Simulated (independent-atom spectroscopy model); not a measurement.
# X-ray reflectivity of ZrO₂ / LiNbO₃ / InP

Model calculation of the specular X-ray reflectivity by Parratt recursion with Névot-Croce roughness and Henke factors; no beam divergence or background; θ is the grazing angle of incidence, not 2θ. Photon energy 17479.3 eV; layers from the top.

```
 layer  density (g/cm³)  thickness (nm)  roughness of its top (nm)
  ZrO₂              5.6            17.2                       0.75
LiNbO₃             4.38            25.9                       0.37
   InP             4.81       substrate                       0.39
```

(θ (°), log₁₀ R): (0.060, 0.00), (0.070, -0.01), (0.080, -0.01), (0.090, -0.01), (0.100, -0.01), (0.110, -0.01), (0.120, -0.01), (0.130, -0.02), (0.140, -0.11), (0.150, -0.28), (0.160, -0.57), (0.170, -0.88), (0.180, -1.42), (0.190, -1.62), (0.200, -1.56), (0.210, -1.62), (0.220, -1.64), (0.230, -1.65), (0.240, -1.78), (0.250, -2.04), (0.260, -2.29), (0.270, -2.41), (0.280, -2.54), (0.290, -2.65), (0.300, -2.57), (0.310, -2.46), (0.320, -2.47), (0.330, -2.58), (0.340, -2.71), (0.350, -2.79), (0.360, -2.92), (0.370, -3.17), (0.380, -3.45), (0.390, -3.42), (0.400, -3.28), (0.410, -3.26), (0.420, -3.29), (0.430, -3.27), (0.440, -3.24), (0.450, -3.30)

The reflectivity stays below one half from 0.16° on. Away from its ends the grid shows 4 minima deeper than 0.02 in log₁₀ R, and log₁₀ R is -3.3 at 0.45°.
